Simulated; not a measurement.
A starting guess for PbSe:

```xyz
4
Lattice="4.3965 0.0000 0.0000 0.0000 4.3965 0.0000 0.0000 0.0000 7.7415" Properties=species:S:1:pos:R:3 pbc="T T T"
Pb     0.0000     2.1983     0.0000
Pb     2.1983     0.0000     3.8707
Se     0.0000     0.0000     1.9354
Se     0.0000     0.0000     5.8061
```

What pressure does the unnamed program at the PBE level (PAW) find here?

1.5 GPa.

Cell and atoms are relaxed under the start's symmetry. What changes?

The volume grows by 1.4 % and the energy changes by -23 meV/atom; space group P4_2/mmc. Structure at the end of this first relaxation, on a coarse k-mesh:
```xyz
4
Lattice="4.2984 0.0000 0.0000 0.0000 4.2984 0.0000 0.0000 0.0000 8.2135" Properties=species:S:1:pos:R:3 pbc="T T T"
Pb     0.0000     2.1492     0.0000
Pb     2.1492     0.0000     4.1067
Se     0.0000     0.0000     2.0534
Se     0.0000     0.0000     6.1601
```

A made-up cell: these elements were put on the sites of a structure type; neither database checked (COD, Materials Project) lists it. It is not the phase usual at ambient conditions (space group No. 225). The PBE relaxation kept the symmetry of its start; whether a distortion lowers the energy is not shown. Scalar-relativistic: spin–orbit coupling is off unless named, which matters more the heavier the elements.

Potentials: the later of the program's two PAW sets.
